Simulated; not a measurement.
A starting guess for NbSi:

```yaml
crystal:
  lattice:
    - [0.00000, 2.76799, 2.76799]
    - [2.76799, 0.00000, 2.76799]
    - [2.76799, 2.76799, 0.00000]
  atoms:
    - { symbol: Si, position: [0.00000, 0.00000, 0.00000] }
    - { symbol: Nb, position: [0.50000, 0.50000, 0.50000] }
```

**Question.** What pressure does plane-wave PAW r²SCAN find here?

**Answer.** -22.0 GPa.

**Question.** Cell and atoms are relaxed under the start's symmetry. What changes?

**Answer.** The volume shrinks by 20.1 % and the energy changes by -355 meV/atom; space group Fm-3m. Structure at the end of this first relaxation, on a coarse k-mesh:
```yaml
crystal:
  lattice:
    - [0.00000, 2.56826, 2.56826]
    - [2.56826, 0.00000, 2.56826]
    - [2.56826, 2.56826, 0.00000]
  atoms:
    - { symbol: Si, position: [0.00000, 0.00000, 0.00000] }
    - { symbol: Nb, position: [0.50000, 0.50000, 0.50000] }
```

The cell is a constructed one: a structure type filled with these elements; neither database checked (COD, Materials Project) lists it. Whether it is the stable phase at ambient conditions was not checked. The cell was relaxed with r²SCAN under the symmetry of its start; whether a distortion lowers the energy is not shown. The run is not spin-polarised.

Potentials: the later of the program's two PAW sets.
